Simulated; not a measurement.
The calculation used DFT PBE, scalar-relativistic, plane waves, PAW. All cells share a 420 eV cutoff and Γ-centred k meshes spaced about 0.3 Å⁻¹ or finer (0.25 for metals, 2π included). No spin polarisation.

A search for Nb4Al2F relaxed 28 candidates briefly (structure types from databases with the species swapped, cells proposed by chemical analogy and random cells on Wyckoff sites, of up to 7 atoms) and refined the best few, then tested the leader with random kicks.

Energies over the elements count from the elements' standard structures at the same level (F₂ as a molecule), with no fitted energy shifts.

Problem. What is the best cell found for Nb4Al2F?

Solution. Space group Fmmm (No. 69), orthorhombic, a = 3.595 Å, b = 4.244 Å, c = 30.604 Å. Around Al lie 4 Al at 2.78 Å, 4 Nb at 2.80–2.83 Å and 4 Nb at 3.02–3.04 Å; Nb on its first site has 1 F at 2.09 Å, 4 Nb at 2.78 Å, 2 Al at 2.80 Å, 2 Al at 3.02 Å, 4 F at 3.48 Å and 2 Nb at 3.60 Å; around Nb on its second site lie 4 Nb at 2.78 Å, 2 Al at 2.83 Å, 2 Nb at 3.04 Å, 2 Al at 3.04 Å, 2 Nb at 3.25 Å and 2 Nb at 3.60 Å; F has 2 Nb at 2.09 Å. It came from a cell proposed by chemical analogy (P-3m1), after a further fall when its atoms were moved at random. Its energy over the elements is −0.51 eV/atom, and it has no gap on the mesh. Its phonons weren't computed. With its atoms moved at random it came back.

```yaml
crystal:
  lattice:
    - [0.00000, 2.12215, 15.30187]
    - [1.79764, 0.00000, 15.30187]
    - [1.79764, 2.12215, 0.00000]
  atoms:
    - { symbol: Al, position: [0.63857, 0.63857, 0.36143] }
    - { symbol: Al, position: [0.36143, 0.36143, 0.63857] }
    - { symbol: Nb, position: [0.06824, 0.06824, 0.93176] }
    - { symbol: Nb, position: [0.93176, 0.93176, 0.06824] }
    - { symbol: Nb, position: [0.79012, 0.79012, 0.20988] }
    - { symbol: Nb, position: [0.20988, 0.20988, 0.79012] }
    - { symbol: F, position: [0.00000, 0.00000, 0.00000] }
```

It is the lowest that this search found, not a proven ground state; larger cells weren't tried, and a mixture of other phases may lie lower. The cell is a metal run without spin; a magnetic state may lie lower. The runs of the search kept here took about 190 CPU minutes on AMD EPYC 9R45 96-Core Processor (Zen 5), a shared host. Some candidate types were left out of the draw beforehand, so a known form may be missing.
